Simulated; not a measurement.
A starting guess for BaF₂:

```xyz
3
Lattice="0.0000 3.1000 3.1000 3.1000 0.0000 3.1000 3.1000 3.1000 0.0000" Properties=species:S:1:pos:R:3 pbc="T T T"
Ba     0.0000     0.0000     0.0000
F      1.5500     1.5500     1.5500
F      4.6501     4.6501     4.6501
```

Question: What pressure does the unnamed program at the PBE level (PAW) find here?

Answer: 1.3 GPa.

Question: Cell and atoms are relaxed under the start's symmetry. What changes?

Answer: The volume grows by 2.2 % and the energy changes by -2 meV/atom; space group Fm-3m. Structure at the end of this first relaxation, on a 7×7×7 k-mesh:
```xyz
3
Lattice="0.0000 3.1230 3.1230 3.1230 0.0000 3.1230 3.1230 3.1230 0.0000" Properties=species:S:1:pos:R:3 pbc="T T T"
Ba     0.0000     0.0000     0.0000
F      1.5615     1.5615     1.5615
F      4.6845     4.6845     4.6845
```

Symmetry was held in the PBE relaxation. Spin–orbit coupling is left out wherever it is not named.

Potentials: the later of the program's two PAW sets.
